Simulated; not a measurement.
Be2C:
```cif
data_CBe2
_chemical_formula_sum 'Be2 C1'
_space_group_name_H-M_alt 'P 1'
_space_group_IT_number 1
_cell_length_a 3.04814
_cell_length_b 3.04814
_cell_length_c 3.04814
_cell_angle_alpha 60.000
_cell_angle_beta 60.000
_cell_angle_gamma 60.000
loop_
_space_group_symop_operation_xyz
  'x, y, z'
loop_
_atom_site_label
_atom_site_type_symbol
_atom_site_fract_x
_atom_site_fract_y
_atom_site_fract_z
_atom_site_occupancy
Be1 Be 0.25000 0.25000 0.25000 1
Be2 Be 0.75000 0.75000 0.75000 1
C1 C 0.00000 0.00000 0.00000 1
```

Relaxed with PBEsol.

Problem. Decompose the optical modes at the zone centre into irreducible representations, and say which are infrared and Raman allowed.

Solution. Point group m-3m: Γ_opt = T1u + T2g. Infrared: T1u. Raman: T2g.

Problem. Assign frequencies (DFPT, the unnamed program at the PBEsol level (PAW); without the LO–TO term).

Solution. T1u 654, T2g 708 cm⁻¹.

Space group Fm-3m (fluorite or antifluorite type). Symmetry was held in the PBEsol relaxation; of distortions, only those at the zone centre were tested.

Potentials: the later of the program's two PAW sets.
